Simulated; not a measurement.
The end point of a relaxation of Si. Space group I4₁/amd (No. 141), AFLOW prototype A_tI4_141_a (A5, as in Sn). Method: PBE (plane waves to 420 eV, PAW, scalar-relativistic).

```cif
data_Si4
_chemical_formula_sum 'Si4'
_space_group_name_H-M_alt 'I41/amd :1'
_space_group_IT_number 141
_space_group_name_Hall 'I 4bw 2bw -1bw'
_cell_length_a 4.81026
_cell_length_b 4.81026
_cell_length_c 2.65395
_cell_angle_alpha 90.000
_cell_angle_beta 90.000
_cell_angle_gamma 90.000
loop_
_atom_site_label
_atom_site_type_symbol
_atom_site_symmetry_multiplicity
_atom_site_Wyckoff_symbol
_atom_site_fract_x
_atom_site_fract_y
_atom_site_fract_z
_atom_site_occupancy
Si1 Si 4 a 0.00000 0.00000 0.00000 1
```
(The calculation used a cell of 2 atoms; values per cell refer to that cell.)

```yaml
volume_per_atom: 15.35 Å³
band_gap: no gap (metallic)
Density of states at the Fermi level: about 0.35 states/eV/atom (0.05 eV Fermi–Dirac broadening, 20×20×20 k-mesh)
shortest_distances: Si–Si 2.49 Å
k-mesh: 20×20×20
```

Band energies at high-symmetry points (eV from the Fermi level; labels of this space group; no spin-orbit coupling), from −5 eV up to 2.2 eV:

| point | energies |
|---|---|
| Γ | -2.48 -2.48 -2.07 1.61 |
| X | 0.32 0.32 |
| M | – |
| Z | -4.58 -4.43 -4.43 |
| Z0 | -4.58 -4.43 -4.43 |
| P | – |
| N | -2.12 -1.71 -1.55 1.16 |

No spin polarisation in the result.

The run could not lose the symmetry of its start.

All atoms sit on sites fixed by symmetry, so only the cell could relax.

The relaxed structure has the type that Si is known to take under pressure; here it was relaxed at zero pressure, from a generated start.
